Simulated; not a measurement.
V3Si (A15 (Cr3Si type), Pm-3n) under volume change, DFT-r²SCAN with PAW potentials, scaled uniformly.

| V (Å³/atom) | E − E(relaxed) (meV/atom) | P (GPa) |
|---|---|---|
| 11.641 | 77.6 | 23.32 |
| 12.025 | ___ | ___ |
| 12.409 | ___ | ___ |
| 12.792 | 0.0 | 0.00 |
| 13.176 | 7.0 | -5.74 |
| 13.560 | 26.8 | -10.68 |
| 13.944 | 57.6 | -14.92 |

### Question
Complete the blanks.

### Answer

- 12.025, E − E(relaxed) (meV/atom): 32.7
- 12.025, P (GPa): 14.37
- 12.409, E − E(relaxed) (meV/atom): 7.8
- 12.409, P (GPa): 6.66

### Question
What does a third-order Birch–Murnaghan fit give for V₀, B₀ and B′?

### Answer
V₀ = 12.79 Å³/atom, B₀ = 205 GPa, B′ = 3.9.

Symmetry was held in the r²SCAN relaxation. Magnetic state: ferromagnetic, the only order run, not a proven ground state. Other orbital occupations within this spin state were not tried.

Potentials: the later of the program's two PAW sets.
